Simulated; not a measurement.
AlAs:
```xyz
2
Lattice="0.0000 2.8382 2.8382 2.8382 0.0000 2.8382 2.8382 2.8382 0.0000" Properties=species:S:1:pos:R:3 pbc="T T T"
Al     0.0000     0.0000     0.0000
As     1.4191     1.4191     1.4191
```

Relaxed with r²SCAN. Special points in fractions of this cell's reciprocal vectors: Γ (0.000, 0.000, 0.000); X (0.500, 0.000, 0.500); U (0.625, 0.250, 0.625); K (0.375, 0.375, 0.750); L (0.500, 0.500, 0.500); W (0.500, 0.250, 0.750).

**Question.** List the band energies nearest the valence-band maximum at these points for r²SCAN (plane waves, PAW).

**Answer.** In eV from the valence-band maximum; about four levels below and three above (degenerate sets whole), none deeper than 8.9 eV; points with the same levels are listed once.

```csv
k,below,above
Γ,0.00 0.00 0.00,2.63 4.71 4.71 4.71
X,-5.50 -2.22 -2.22,1.81 2.69 11.12 11.12
U,-5.23 -3.46 -1.84,2.64 5.43 8.78
L,-5.65 -0.85 -0.85,2.62 5.11 5.11
W,-5.14 -3.23 -2.85,4.72 6.14 6.28
```

Space group F-43m (zinc blende). The r²SCAN relaxation kept the symmetry of its start. Spin–orbit coupling is left out wherever it is not named.

Potentials: the earlier of the program's two PAW sets.
